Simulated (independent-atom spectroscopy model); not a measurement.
Angle-resolved photoemission from 6.6 nm VO₂ on Al₂O₃

Calculated: angle-resolved photoelectron peak ratio of a uniform film on a substrate, with effective attenuation lengths from TPP-2M inelastic mean free paths (nominal band gaps) corrected for elastic scattering by the single-scattering albedo, Dirac-Hartree-Slater cross sections, magic-angle geometry in the dipole approximation. Angles are from the surface normal. Film VO₂ (4.54 g/cm³) on Al₂O₃ (3.95 g/cm³), photon energy 1253.6 eV, peaks V 2p3/2 (film) and Al 2s (substrate).

Attenuation lengths: 1.35 nm for the film peak in the film, 1.95 nm for the substrate peak in the film and 2.39 nm in the substrate.

The ratio is R = R∞·[1 − exp(−d/(L_f cos θ))]/exp(−d/(L_s cos θ)), with L_f and L_s the first two lengths and R∞ = 3.599 the ratio of the bulk signals, which holds the third.

```
emission angle (°)  film/substrate ratio
                 0                   106
                10                   111
                20                   132
                30                   179
                40                   299
```
